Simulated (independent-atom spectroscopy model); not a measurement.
Simulated: angle-resolved photoelectron peak ratio of a uniform film on a substrate, with effective attenuation lengths from TPP-2M inelastic mean free paths (nominal band gaps) corrected for elastic scattering by the single-scattering albedo, Dirac-Hartree-Slater cross sections, magic-angle geometry in the dipole approximation. Angles are from the surface normal. Film Al (2.66 g/cm³) on Si (2.33 g/cm³), photon energy 1253.6 eV, peaks Al 2s (film) and Si 2s (substrate).

Attenuation lengths: 2.37 nm for the film peak in the film, 2.31 nm for the substrate peak in the film and 2.33 nm in the substrate.

Problem. The model is R = R∞·[1 − exp(−d/(L_f cos θ))]/exp(−d/(L_s cos θ)), with L_f and L_s the lengths of the film and substrate peaks in the film, and R∞ = 0.9612 the ratio of the two bulk signals. How thick is the film?

```tsv
emission angle (°)	film/substrate ratio
0	13.7
10	14.3
20	16.5
30	21.4
40	32.8
45	44.5
50	66.0
55	111
```

Solution. d = 6.3 nm. At normal emission 1 − exp(−d/L_f) = 0.930 and exp(−d/L_s) = 0.0653, which gives R ≈ 13.7.
